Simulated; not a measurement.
ReB2:
```cif
data_B4Re2
_chemical_formula_sum 'Re2 B4'
_space_group_name_H-M_alt 'P63/mmc'
_space_group_IT_number 194
_space_group_name_Hall '-P 6c 2c'
_cell_length_a 2.88983
_cell_length_b 2.88983
_cell_length_c 7.45565
_cell_angle_alpha 90.000
_cell_angle_beta 90.000
_cell_angle_gamma 120.000
loop_
_atom_site_label
_atom_site_type_symbol
_atom_site_symmetry_multiplicity
_atom_site_Wyckoff_symbol
_atom_site_fract_x
_atom_site_fract_y
_atom_site_fract_z
_atom_site_occupancy
Re1 Re 2 c 0.33333 0.66667 0.25000 1
B1 B 4 f 0.66667 0.33333 0.04813 1
```

Relaxed with PBEsol.

### Question
Decompose the optical modes at the zone centre into irreducible representations, and say which are infrared and Raman allowed.

### Answer
Point group 6/mmm: Γ_opt = A1g + A2u + 2B1g + B2u + E1g + E1u + 2E2g + E2u. Infrared: A2u, E1u. Raman: A1g, E1g, E2g.

### Question
Assign frequencies (DFPT, PBEsol in a plane-wave PAW code).

### Answer
E2g 153, B1g 234, E2u 411, E1u 489, A2u 641, E1g 704, B2u 713, E2g 745, B1g 747, A1g 795 cm⁻¹.

Subscripts of B labels follow the axes of the standard setting.

Space group P6_3/mmc. The workflow started from a Materials Project entry (that database holds measured and hypothetical structures alike); the Crystallography Open Database files this formula in space group No. 194, but the cells were not matched. Whether it is the stable phase at ambient conditions was not checked. The cell was relaxed with PBEsol under the symmetry of its start; of distortions, only those at the zone centre were tested. No spin polarisation was allowed. As this level gives no gap, phonon frequencies hold no LO–TO term and depend on the k-mesh and smearing (Fermi–Dirac, 0.1 eV here). Scalar-relativistic: spin–orbit coupling is off unless named, which matters more the heavier the elements.

Potentials: the later of the program's two PAW sets.
